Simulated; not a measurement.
NbO$_{2}$ (rutile, P4_2/mnm) at seven volumes, DFT-LDA with PAW potentials, shape and atoms relaxed at each. One row is withheld.

```
V (Å³/atom)  P (GPa)
-----------  -------
10.395         31.22
10.737         19.05
11.080          8.74
11.423          0.00
11.765         -7.41
12.108        -13.65
12.451             ?
```

### Question
Fit the shown pressures and predict the withheld one.

### Answer
P = (3/2)B₀(x^(7/2) − x^(5/2))[1 + (3/4)(B′ − 4)(x − 1)] with x = (V₀/V)^(2/3). Least squares on the six rows gives V₀ = 11.423 Å³/atom, B₀ = 267 GPa, B′ = 4.52. At V = 12.451, x = 0.9442 and P = -18.95 GPa. The run itself gave -18.83 GPa.

Its axis ratio c/a = 0.59 departs by over 6 % from that of the usual cell of this phase: another minimum, or an error of the functional. Symmetry was held in the LDA relaxation; of distortions, only those at the zone centre were tested. The run is not spin-polarised.

Potentials: the later of the program's two PAW sets.
